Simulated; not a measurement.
YbAs:
```yaml
crystal:
  lattice:
    - [0.00000, 2.84755, 2.84755]
    - [2.84755, 0.00000, 2.84755]
    - [2.84755, 2.84755, 0.00000]
  atoms:
    - { symbol: Yb, position: [0.00000, 0.00000, 0.00000] }
    - { symbol: As, position: [0.50000, 0.50000, 0.50000] }
```

Relaxed with PBEsol. Special points in fractions of this cell's reciprocal vectors: Γ (0.000, 0.000, 0.000); X (0.500, 0.000, 0.500); U (0.625, 0.250, 0.625); K (0.375, 0.375, 0.750); L (0.500, 0.500, 0.500); W (0.500, 0.250, 0.750).

Problem. List the band energies nearest the Fermi level at these points for the unnamed program at the PBEsol with spin–orbit coupling level (PAW).

Solution. In eV from the Fermi level; about four levels below and three above (degenerate sets whole), none deeper than 8.9 eV; points with the same levels are listed once.

```
k                                below                          above
-  -----------------------------------  -----------------------------
Γ  -0.29 -0.29 -0.29 -0.29 -0.18 -0.18  1.34 1.34 1.64 1.64 1.64 1.64
X              -0.22 -0.22 -0.21 -0.21            0.36 0.36 0.36 0.36
U              -0.17 -0.17 -0.03 -0.03            2.41 2.41 5.59 5.59
L              -0.20 -0.20 -0.16 -0.16            4.59 4.59 5.49 5.49
W              -0.19 -0.19 -0.11 -0.11            4.13 4.13 4.24 4.24
```

Space group Fm-3m (rock salt). The workflow started from an entry of the Crystallography Open Database (COD). Its standing as an ambient phase is unchecked. The cell was relaxed with PBEsol under the symmetry of its start; its stability against distortions is not shown here. The workflow began spin-polarised and lost its moments. The 4f shell is in the valence. No Hubbard U is applied. Real YbAs has trivalent Yb with an open 4f¹³ shell and local moments, so the 4f levels just below the Fermi level belong to this moment-free state and are no guide to measured spectra.

Potentials: the later of the program's two PAW sets.
